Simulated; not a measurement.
According to DFT-r²SCAN with PAW potentials, Ga in the orthorhombic phase (Cmcm; Ga on 8g) relaxes to a = 7.621 Å, b = 4.615 Å, c = 4.555 Å.

Electronic character: metallic (no gap). Gap from r²SCAN with spin–orbit coupling: none (metallic).

The bulk modulus is 54.8 GPa. The highest mode at Γ lies at 247 cm^-1.

The workflow started from a Materials Project entry (that database holds measured and hypothetical structures alike); the Crystallography Open Database files this formula in space group No. 63, but the cells were not matched. It is not the phase usual at ambient conditions (space group No. 64). Symmetry was held in the r²SCAN relaxation; of distortions, only those at the zone centre were tested. As this level gives no gap, phonon frequencies hold no LO–TO term and depend on the k-mesh and smearing (Fermi–Dirac, 0.1 eV here). Axis ratios of metals converge slowly with the k-mesh, so a and c are less sure than the volume. Spin–orbit coupling is left out wherever it is not named.

Potentials: the later of the program's two PAW sets.
